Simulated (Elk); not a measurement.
**AlFe (Pm-3m): Fourier components of the computed spin density**

```
Al Fe
1.0
     2.91000    0.00000    0.00000
     0.00000    2.91000    0.00000
     0.00000    0.00000    2.91000
Al Fe
1 1
Direct
  0.00000 0.00000 0.00000
  0.50000 0.50000 0.50000
```

Geometry: a structure as deposited in COD; nothing is relaxed.

Functional, mesh and filling: PBE, 10×10×10 k mesh, Fermi–Dirac smearing of 0.1 eV. Elk is version 11.2.3 with local patches, all-electron APW+lo. Site moments are integrated in spheres about the atoms. Seed fields start moments on Fe2↑.

Site moments (μB): Al1 -0.03, Fe2 0.80. Cell moment 0.75 μB.

F_M is the Fourier component of the spin density over the cell (no orbital part, no thermal factor), F_c that of the electron density; indices refer to the reciprocal vectors of the cell shown.

| h k l | equivalent reflections | sin θ/λ (1/Å) | size of F_M (μB/cell) | size of F_c (e/cell) |
| --- | --- | --- | --- | --- |
| 0 0 0 | 1 | 0.000 | 0.750 | 39.00 |
| -1 0 0 | 6 | 0.172 | 0.638 | 11.50 |
| 0 -1 1 | 12 | 0.243 | 0.481 | 26.93 |
| -1 -1 1 | 8 | 0.298 | 0.374 | 8.86 |
| -2 0 0 | 6 | 0.344 | 0.274 | 22.68 |
| 1 0 2 | 24 | 0.384 | 0.237 | 7.28 |
| 1 1 2 | 24 | 0.421 | 0.204 | 19.84 |
| 0 -2 2 | 12 | 0.486 | 0.143 | 17.65 |
| -1 -2 2 | 24 | 0.515 | 0.131 | 5.70 |
| 0 -3 0 | 6 | 0.515 | 0.083 | 5.59 |
| -3 0 1 | 24 | 0.543 | 0.073 | 15.89 |
| -3 -1 -1 | 24 | 0.570 | 0.073 | 5.23 |
| 2 -2 2 | 8 | 0.595 | 0.088 | 14.64 |
| 2 3 0 | 24 | 0.620 | 0.059 | 4.96 |
| -1 2 3 | 48 | 0.643 | 0.053 | 13.54 |
| 0 4 0 | 6 | 0.687 | 0.008 | 12.56 |
| -2 2 3 | 24 | 0.708 | 0.046 | 4.66 |
| 4 0 1 | 24 | 0.708 | 0.000 | 4.56 |
| -4 -1 1 | 24 | 0.729 | 0.000 | 11.88 |
| 3 3 0 | 12 | 0.729 | 0.027 | 11.94 |
| 3 3 1 | 24 | 0.749 | 0.031 | 4.55 |
| -2 -4 0 | 24 | 0.768 | 0.003 | 11.30 |
| -2 -4 1 | 48 | 0.787 | 0.008 | 4.45 |
| 2 -3 3 | 24 | 0.806 | 0.025 | 10.86 |
| 2 -4 -2 | 24 | 0.842 | 0.009 | 10.39 |
| -3 -4 0 | 24 | 0.859 | 0.006 | 4.37 |
| -5 0 0 | 6 | 0.859 | 0.035 | 4.28 |
| 3 -4 -1 | 48 | 0.876 | 0.005 | 10.01 |
| -5 0 1 | 24 | 0.876 | 0.032 | 9.93 |
| -1 -1 -5 | 24 | 0.893 | 0.025 | 4.27 |
| 3 -3 3 | 8 | 0.893 | 0.020 | 4.37 |

**Question.** One atom carries nearly all of the moment. What form factor |F_M|/|F_M(000)| does (0 -1 1) give?

**Answer.** 0.64 at sin θ/λ = 0.243 1/Å.

None of this fixes the real material's magnetic order: only patterns that fit the cell were computed, at zero temperature, with a functional that can overstate moments.

Run time: the Elk run behind this (2 atoms in its input) took 89 s of wall time on 2 threads of Arm Neoverse V1. Command: `OMP_NUM_THREADS=2 elk`. The host was shared, so the time is rough.
